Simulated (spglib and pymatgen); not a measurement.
LuPd$_{3}$ has the cubic space group Pm-3m (No. 221), the Cu3Au type structure, Pearson symbol cP4. Cell: a = b = c = 4.044 Å, α = β = γ = 90.00°. Lu on 1a sees 12 Pd at 2.859 Å and 6 Lu at 4.044 Å. Pd on 3c sees 8 Pd at 2.859 Å and 4 Lu at 2.859 Å (cuboctahedral). (Neighbours: up to the widest gap in distance over summed covalent radii, below 1.35, at either atom.)

Which lines does a powder of this crystal give with neutron radiation (λ = 1.5401 Å)?

Simulated powder pattern, neutron, λ = 1.5401 Å (kinematic, ideal powder, no thermal factors, coherent scattering alone; the 30 strongest lines at most, above 1 %, up to 2θ = 90°):

```tsv
2θ (°)	d (Å)	I/Imax (%)	hkl
38.52	2.335	100	(111)
44.78	2.022	57	(200)
65.18	1.430	63	(220)
78.34	1.219	100	(311)
82.55	1.167	31	(222)
```

The structure is the DFT-relaxed one (GGA, GGA+U or r2SCAN) of Materials Project entry mp-1158. Analysis: spglib and pymatgen, 0.01 Å.
